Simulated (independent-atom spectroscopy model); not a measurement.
**Photoelectron survey of Cs₂PdF₆**

Material: Cs₂PdF₆, density 4.43 g/cm³ (from a cell in the Crystallography Open Database). Simulated survey. Each area is atoms × Dirac-Hartree-Slater cross section × dipole angular factor (unpolarised light) × TPP-2M mean free path, with flat transmission and tabulated elemental binding energies, so there are no chemical shifts. The TPP-2M gap parameter is set to 0, which shortens the paths if the solid is an insulator. Listed are full shells bound by more than 14 eV, with kinetic energy above 150 eV and area above 1 % of the strongest (a doublet is listed only if both partners pass the cuts on binding and kinetic energy, and then whole if its stronger partner passes 1 %); Auger lines and the 2s levels of N, O and F are left out, and shallow levels are bands in real solids.

Input settings:

```yaml
task: "xps"
elements: ["Cs", "Pd", "F"]
counts: [2, 1, 6]
density: 4.43   # g/cm^3
photon_energy: 1486.7   # eV
source_analyser_angle: 54.7   # deg
valence_electrons: 54
tpp_gap_parameter: 0.0   # eV
```

Conditions: photon energy 1486.7 eV, 54.7° between source and analyser.

| binding energy (eV) | assignment | relative intensity |
| --- | --- | --- |
| 22.7 | Cs 5s | 1.3 |
| 50.9 | Pd 4p3/2 | 4.3 |
| 55.7 | Pd 4p1/2 | 2.2 |
| 77.5 | Cs 4d5/2 | 21.1 |
| 79.8 | Cs 4d3/2 | 14.6 |
| 87.1 | Pd 4s | 2.0 |
| 161.3 | Cs 4p3/2 | 16.6 |
| 172.4 | Cs 4p1/2 | 8.1 |
| 232.3 | Cs 4s | 6.7 |
| 335.2 | Pd 3d5/2 | 27.3 |
| 340.5 | Pd 3d3/2 | 18.8 |
| 532.3 | Pd 3p3/2 | 19.6 |
| 559.9 | Pd 3p1/2 | 9.6 |
| 671.6 | Pd 3s | 6.5 |
| 685.4 | F 1s | 58.7 |
| 726.6 | Cs 3d5/2 | 100.0 |
| 740.5 | Cs 3d3/2 | 68.2 |
| 1003.0 | Cs 3p3/2 | 35.9 |
| 1071.0 | Cs 3p1/2 | 15.1 |
| 1211.0 | Cs 3s | 8.1 |
